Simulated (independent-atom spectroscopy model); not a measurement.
**Microprobe k-ratios of MgO**

Material: MgO, density 3.58 g/cm³ (nominal value). Simulated microprobe data: single-scattering Monte Carlo (8000 tracks, Dirac elastic cross sections, Joy-Luo stopping), k-ratios against notional pure-element standards, absorption on the way out, no fluorescence or Coster-Kronig feeding. H to Be give no line. Absorption of lines under 1 keV comes from tables that are poor there, so their k-ratios are uncertain by tens of per cent; lines near an edge of the matrix are ill-defined too.

Beam 10 keV at normal incidence, take-off angle 40°.

| line | mass share (%) | k-ratio | k / mass fraction | escaping fraction | mean depth (nm) |
| --- | --- | --- | --- | --- | --- |
| Mg Kα | 60.3 | 0.523 | 0.87 | 0.83 | 260 |
| O Kα | 39.7 | 0.322 | 0.81 | 0.63 | 280 |

Run: 0.34 s of CPU time on 1 thread of Intel(R) Xeon(R) Processor @ 2.60GHz (shared host), peak memory 0.87 GiB. The time includes the standards where they had not yet been cached.
